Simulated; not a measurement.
Input file for the program:

Input:
```yaml
crystal:
  lattice:
    - [3.7717453572, 0.0, 0.0]
    - [-1.8858726786, 3.266427296, 0.0]
    - [0.0, 0.0, 6.8758826994]
  atoms:
    - { symbol: Ti, position: [0.0, 0.0, 0.0] }
    - { symbol: Te, position: [0.6666666667, 0.3333333333, 0.7486083154] }
    - { symbol: Te, position: [0.3333333333, 0.6666666667, 0.2513916846] }
kpoints:
  mp_grid: { grid: [13, 13, 6] }
  band_path:
    path:
      - [[0.0, 0.0, 0.0], [0.5, 0.0, 0.0], [0.3333333333, 0.3333333333, 0.0], [0.0, 0.0, 0.0], [0.0, 0.0, 0.5], [0.5, 0.0, 0.5], [0.3333333333, 0.3333333333, 0.5], [0.0, 0.0, 0.5]]  # Γ-M-K-Γ-A-L-H-A
      - [[0.5, 0.0, 0.5], [0.5, 0.0, 0.0]]  # L-M
      - [[0.3333333333, 0.3333333333, 0.5], [0.3333333333, 0.3333333333, 0.0]]  # H-K
    npoints: 12
basis: { xc_grid: 2 }
hamiltonian:
  xc: pbe
  pseudopotentials: { kind: paw }
scf:
  n_extra_bands: 8
  convergence: { dr2_threshold: 0.0000000001 }
  occupations: { method: gaussian, width: 0.05 }
checkpoint: { write: metal.run }
output:
  forces: true
  stress: true
  eigenvalues: true
  cutoff_correction: 700 eV
  dos:
    e_range: [-15.0, 12.0]
    de: 0.05
    nscf_kmesh: { grid: [19, 19, 9] }
    projected: { site_lists: { cell: [Te, Ti] } }
```

Output (shortened):

```
Pseudopotential: Ti, paw, valence charge 12
Pseudopotential: Te, paw, valence charge 16
Functional definition: PBE
Crystal: 3 atoms, lattice volume = 84.712 Å³
Basis set: ecut = 420 eV, 1643 PW (Γ), exchange–correlation on 54×54×96 points (8 copies of the dense FFT grid, shifted against one another)
Bands: 30, of which v1, the nominal top of the filled ones, is band 22 counted from 1 (21 counted from 0)
Symmetry: 12 space group operations
Space group: P-3m1 (ITA 164), of the structure as read, at distance tolerance 4.4e-5 Å
k-points: 112 of 1014
SCF iter   1: F=—  HF=-16461.690794 eV  |F-HF|=—  |Δ(HF+E_count)|=         —  Δρ=3.77e-3  dr2=2.43e-2  ethr=1.77e-3  ⟨swp⟩=6.2  Hψ=15425  notcnv=0  defer=8
preconditioner: auto → LDOS
SCF iter   2: F=—  HF=-16461.694711 eV  |F-HF|=—  |Δ(HF+E_count)|=   3.92e-3  Δρ=5.90e-3  dr2=6.64e-2  ethr=5.52e-5  ⟨swp⟩=3.0  Hψ=7177  notcnv=0  defer=327
SCF iter   3: F=—  HF=-16461.688500 eV  |F-HF|=—  |Δ(HF+E_count)|=   6.21e-3  Δρ=4.95e-4  dr2=5.16e-4  ethr=5.52e-5  ⟨swp⟩=2.0  Hψ=3984  notcnv=0  defer=327
SCF iter   4: F=—  HF=-16461.688515 eV  |F-HF|=—  |Δ(HF+E_count)|=   1.53e-5  Δρ=2.18e-4  dr2=6.95e-5  ethr=1.17e-6  ⟨swp⟩=2.9  Hψ=5246  notcnv=0  defer=327
SCF iter   5: F=—  HF=-16461.688465 eV  |F-HF|=—  |Δ(HF+E_count)|=   5.05e-5  Δρ=5.02e-5  dr2=5.62e-6  ethr=1.58e-7  ⟨swp⟩=2.0  Hψ=5382  notcnv=0  defer=327
SCF iter   6: F=—  HF=-16461.688464 eV  |F-HF|=—  |Δ(HF+E_count)|=   8.69e-7  Δρ=1.43e-5  dr2=8.75e-8  ethr=1.28e-8  ⟨swp⟩=3.0  Hψ=5500  notcnv=0  defer=327
SCF iter   7: F=—  HF=-16461.688463 eV  |F-HF|=—  |Δ(HF+E_count)|=   6.67e-7  Δρ=4.99e-6  dr2=3.03e-8  ethr=1.99e-10  ⟨swp⟩=2.9  Hψ=5721  notcnv=0  defer=327
SCF iter   8: F=—  HF=-16461.688463 eV  |F-HF|=—  |Δ(HF+E_count)|=  3.64e-10  Δρ=5.10e-7  dr2=1.35e-10  ethr=6.89e-11  ⟨swp⟩=1.3  Hψ=3090  notcnv=0  defer=327
SCF iter   9: F=-16461.688463 eV  HF=-16461.688463 eV  |F-HF|=1.09e-11  |Δ(HF+E_count)|=  2.44e-10  Δρ=1.59e-7  dr2=2.42e-11  ethr=1.00e-12  ⟨swp⟩=9.4  Hψ=13546  notcnv=0
SCF 1 converged in 9 iterations: F = -16461.688463 eV  dr2 = 2.42e-11
NSCF: frozen V_eff on 111 k-points
NSCF: frozen V_eff on 320 k-points
SCF converged after 9 iterations
Free energy (F): -16461.688463 eV
Harris-Foulkes:  -16461.688463 eV  (|F-HF|=1.09e-11)
Internal energy: -16461.687006 eV  (E = F + TS)
E sigma→0 (E₀):  -16461.687735 eV
Entropy (-TS):   -0.001457 eV (-0.486 meV/atom)
Estimated correction to a cutoff of 700 eV: -0.003372 eV
Fermi energy:    9.464305 eV
--- Per-component energies (eV) ---
  E_band       = -702.158918
  E_kinetic    = 632.275767
  E_local      = -3738.147935  (includes V_loc(G=0)·N_el)
  E_nonlocal   = -612.077470
  E_hartree    = 2138.580468
  E_xc         = -346.117152
  E_vxc        = -330.335857  (∫ρ·V_xc dr)
  E_paw        = -10372.470850  (= ΣΔE_a)
  E_vpaw       = -931.034334  (= ΣTr[D̂ρ^β])
  E_aug_tail   = -0.000191  (compensation charges beyond the density's cutoff)
  E_ewald      = -4163.729644
  E_smearing   = -0.001457  (= −TS)
  E_closure    = 0.000000  (closes the sum)
  Σ components = -16461.688463   (vs F -16461.688463, Δ=0.00e0)
  [band-id]    e_kinetic+e_local+e_nonlocal+2·e_hartree+e_vxc+e_vpaw+e_augmentation_tail = -702.159084   (vs E_band -702.158918, Δ=-1.66e-4)
--- Forces (eV/Å), atoms counted from 1 ---
  atom   1  Ti     0.00000000     0.00000000     0.00000000
  atom   2  Te     0.00000000     0.00000000     0.00050905
  atom   3  Te     0.00000000     0.00000000    -0.00050905
  max |Σ_I F_I| component: 0.0 eV/Å
--- Stress (GPa, compression-positive) ---
       -0.003774       0.000000       0.000000
        0.000000      -0.003774       0.000000
        0.000000       0.000000      -0.003190
  P = ⅓ Tr σ = -0.0036 GPa (-0.036 kbar)
--- Band table (eV; the first three rows and the last of 112) ---
  k-point 0: bands = ["-48.0435", "-27.0043", "-27.0043", "-27.0001", "-27.0001", "-26.9700", "-26.9700", "-26.9698", "-26.9698", "-26.9559", "-26.9541", "-24.2895", "-24.2895", "-24.2593", "-2.7455", "-1.5532", "4.5286", "7.8846", "7.8846", "9.4757", …
  k-point 1: bands = ["-48.0435", "-27.0044", "-27.0044", "-27.0000", "-27.0000", "-26.9702", "-26.9702", "-26.9696", "-26.9696", "-26.9557", "-26.9542", "-24.2895", "-24.2895", "-24.2593", "-2.6947", "-1.6424", "4.7543", "7.8933", "7.8933", "8.7480", …
  k-point 2: bands = ["-48.0435", "-27.0046", "-27.0046", "-26.9999", "-26.9999", "-26.9703", "-26.9703", "-26.9694", "-26.9694", "-26.9554", "-26.9546", "-24.2895", "-24.2895", "-24.2593", "-2.5614", "-1.8491", "5.3518", "7.7031", "7.9109", "7.9109", …
  k-point 111: bands = ["-48.0405", "-27.0023", "-26.9961", "-26.9961", "-26.9947", "-26.9744", "-26.9735", "-26.9723", "-26.9701", "-26.9497", "-26.9496", "-24.3242", "-24.3168", "-24.2385", "-0.8368", "-0.8235", "5.4288", "5.5735", "6.0041", "6.5422", …
```

Cost: around 60 core-seconds (rough) on shared cores.

The PBE relaxation kept the symmetry of its start. No spin polarisation was allowed. A crystal of weakly bound layers computed without a dispersion correction: the cell and the soft elastic constants depend strongly on that. Scalar-relativistic: spin–orbit coupling is off unless named, which matters more the heavier the elements.

Potentials: the later of the program's two PAW sets.

The program is a plane-wave DFT code.
